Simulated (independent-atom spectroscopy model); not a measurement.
# Ion backscattering of K₃RuF₆

Material: K₃RuF₆, density 3.169 g/cm³ (from a DFT-relaxed cell). Simulated ion backscattering from a thin film (Rutherford cross sections with L'Ecuyer screening, mean atomic weights, no energy loss or resonances); ideal resolution, and atoms about as light as the ion give no peak.

Conditions: 2 MeV ⁴He ions, scattering angle 170°.

```
energy (keV)  assignment  relative intensity  kinematic factor  cross section (b/sr)
         856           F                23.2            0.4278                0.0974
        1330           K                55.2            0.6651                 0.464
        1709          Ru               100.0            0.8545                  2.52
```
